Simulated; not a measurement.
BaClF (space group P4/nmm)

```xyz
6
Lattice="4.2836 0.0000 0.0000 0.0000 4.2836 0.0000 0.0000 0.0000 7.0381" Properties=species:S:1:pos:R:3 pbc="T T T"
Ba     0.0000     2.1418     5.5898
Ba     2.1418     0.0000     1.4483
Cl     2.1418     0.0000     4.5680
Cl     0.0000     2.1418     2.4701
F      0.0000     0.0000     0.0000
F      2.1418     2.1418     0.0000
```

The slice is a (010) plane (indices of the conventional cell) through the point (0.000, 0.000, 0.000) (fractional), spanned by u = [100] and v = [001] in vectors of this cell: u (4.28 Å) and v (7.04 Å, at 90° to u). It covers one period; positions are fractions (u, v).

All values below come from LDA (plane waves to 420 eV, PAW, scalar-relativistic). k mesh 8×8×5. These are valence fields of a PAW run, semicore shells included where kept as valence: close to a nucleus they are smooth pseudo fields. BaClF was relaxed with its symmetry unable to fall.

**Question.** What is the ELF at the density minimum of the shortest Ba–F line in this plane (2.59 Å)?

**Answer.** 0.1.

**Question.** What is the valence density on the shortest Ba–F line in this plane (2.59 Å), at its minimum between the atoms?

**Answer.** 0.25 e/Å³.

**Question.** Sketch the electrostatic potential energy of an electron, from the cell's mean on this plane as a map.

**Answer.** 
```
|xxxxxxxx8888776666778888xxxxxx|
|xxxxxx99999988888888999999xxxx|
|xxxx999999999999999999999999xx|
|888899999999888888889999999988|
|888888888877553333557788888888|
|888888887722xxxxxxxx2277888888|
|8888888844xxxxxxxxxxxx44888888|
|8888887722xxxxxxxxxxxx22778888|
|9999998822xxxxxxxxxxxx22889999|
|9999998855xxxxxxxxxxxx55889999|
|999999997733xxxxxxxx3377999999|
|999999999977553333557799999999|
|999999998877776666777788999999|
|999988887755443333445577888899|
|998888664411000000001144668888|
|888877440000xxxxxxxx0000447788|
|8877552200xxxxxxxxxxxx00225577|
|8877550000xxxxxxxxxxxx00005577|
|88775500xxxxxxxxxxxxxxxx005577|
|8877550000xxxxxxxxxxxx00005577|
|xxxx662200xxxxxxxxxxxx002266xx|
|xxxxxx550000xxxxxxxx000055xxxx|
|xxxxxxxx5511000000001155xxxxxx|
|xxxxxxxx7766443333446677xxxxxx|
```
Scale: ten equal steps from -1.00 (start of '0') to 7.93 (end of '9'), in the order '0123456789'. Values: electrostatic potential energy of an electron, from the cell's mean, in eV. The map has 15 points along u (two characters each, u = 0 at the left) and 24 along v (v = 0 in the bottom row). Points within 1 Å of a nucleus are blanked (x), as the pseudised field means little there. Values under -1 eV are set to -1. The zero, the cell's mean, hangs on the PAW cores.
